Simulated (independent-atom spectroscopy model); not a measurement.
## Angle-resolved photoemission from 1.8 nm Bi₂Se₃ on GaAs

Simulated: angle-resolved photoelectron peak ratio of a uniform film on a substrate, with effective attenuation lengths from TPP-2M inelastic mean free paths (nominal band gaps) corrected for elastic scattering by the single-scattering albedo, Dirac-Hartree-Slater cross sections, magic-angle geometry in the dipole approximation. Angles are from the surface normal. Film Bi₂Se₃ (6.78 g/cm³) on GaAs (5.32 g/cm³), photon energy 1486.7 eV, peaks Bi 4f7/2 (film) and Ga 2p3/2 (substrate).

Attenuation lengths: 2.24 nm for the film peak in the film, 0.870 nm for the substrate peak in the film and 0.826 nm in the substrate.

The ratio is R = R∞·[1 − exp(−d/(L_f cos θ))]/exp(−d/(L_s cos θ)), with L_f and L_s the first two lengths and R∞ = 0.9843 the ratio of the bulk signals, which holds the third.

```
emission angle (°)  film/substrate ratio
                 0                  4.31
                10                  4.49
                20                  5.12
                30                  6.49
                40                  9.53
                45                  12.5
                50                  17.6
                55                  27.4
```
